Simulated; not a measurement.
An input:

Input:
```yaml
crystal:
  lattice:
    - [4.3863336674, 0.0, 0.0]
    - [-2.1931668337, 3.7986763855, 0.0]
    - [0.0, 0.0, 6.6687648935]
  atoms:
    - { symbol: O, position: [0.9544074988, 0.2876084404, 0.25] }
    - { symbol: B, position: [0.6666666667, 0.3333333333, 0.25] }
    - { symbol: B, position: [0.0, 0.0, 0.25] }
    - { symbol: O, position: [0.7123915596, 0.6667990584, 0.25] }
    - { symbol: O, position: [0.3332009416, 0.0455925012, 0.25] }
    - { symbol: O, position: [0.2876084404, 0.9544074988, 0.75] }
    - { symbol: B, position: [0.0, 0.0, 0.75] }
    - { symbol: B, position: [0.3333333333, 0.6666666667, 0.75] }
    - { symbol: O, position: [0.0455925012, 0.3332009416, 0.75] }
    - { symbol: O, position: [0.6667990584, 0.7123915596, 0.75] }
kpoints:
  mp_grid: { grid: [7, 7, 4] }
basis: { xc_grid: 2 }
hamiltonian:
  xc: pbe
  dispersion: d3bj
  pseudopotentials: { paw: { folder: ./paw }, kind: paw }
scf:
  occupations: { method: gaussian, width: 0.01 }
relax:
  f_tol: 0.01
  max_steps: 60
  cell: { stress_tol: 0.03 }
output: { eigenvalues: true }
```

**Question.** How many symmetry operations and irreducible k-points will the run report?

**Answer.** 12 operations, 24 of 196 k-points.

**Question.** With a cutoff of 420 eV, how many plane waves at Γ?

**Answer.** 2213.

It took about 15 core-seconds (a rough figure) on shared server cores.

Space group P-62c. The start of the workflow was typed in or built on a structure type; neither database checked (COD, Materials Project) lists it. COD files the formula under space group No. 144, 152. Whether it is the stable phase at ambient conditions was not checked. Symmetry was held in the PBE+D3(BJ) relaxation; whether a distortion lowers the energy is not shown.

Potentials: the earlier of the program's two PAW sets.

The program is a plane-wave DFT code.
